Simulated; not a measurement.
## PaAs2, a database entry at a rescaled volume

```
As Pa
1.0
     4.00407    0.00000    0.00000
     0.00000    4.00407    0.00000
     0.00000    0.00000    8.20088
As Pa
4 2
Direct
  0.00000 0.50000 0.33000
  0.50000 0.00000 0.67000
  0.00000 0.00000 0.00000
  0.50000 0.50000 0.00000
  0.00000 0.50000 0.73500
  0.50000 0.00000 0.26500
```

Method: r2SCAN, no spin polarisation; PAW, plane waves to 500 eV, 8×8×4 Γ-centred mesh, fermi-dirac occupations (width 0.1 eV), atoms fixed.

- At the Fermi level: It is a metal, with about 3.4 states/eV a cell as the mean within 0.25 eV of the Fermi level, mostly Pa f (65 %), As p (19 %) and Pa d (13 %).
- Stress: The pressure is 2.1 GPa (compression positive), so with the atoms held at these fractions the cell would first expand; the forces are large, so a full relaxation may end otherwise.
- Charges: Bader charges in e: Pa +1.81, As -1.21 to -0.60. In the mean Pa gives up most and As takes most.
- Formation energy: -0.98 eV an atom against the elements' usual phases (free molecules for gases, crystals otherwise, with no correction for O₂ or N₂), so it is bound against them; other compounds may still compete. Relaxing would lower it.
- Contacts: As–As at 2.83 Å: least valence density 0.29 e/Å³ and ELF 0.48 there. As–Pa at 2.88 Å: least valence density 0.36 e/Å³ and ELF 0.44 there. These are pseudo-fields; inside the PAW spheres they differ from the all-electron ones.
- Forces: The largest is on As1 (and as large on other atoms): 1.36 eV/Å, components (0.00, 0.00, 1.36). It makes 101° with the line to a nearest neighbour, Pa6 at 2.88 Å.

Origin: a database entry at a rescaled volume.

Timing: the run behind this (6 atoms in its input) took 75 s of wall time on one thread (processor not recorded). The program was a development build.
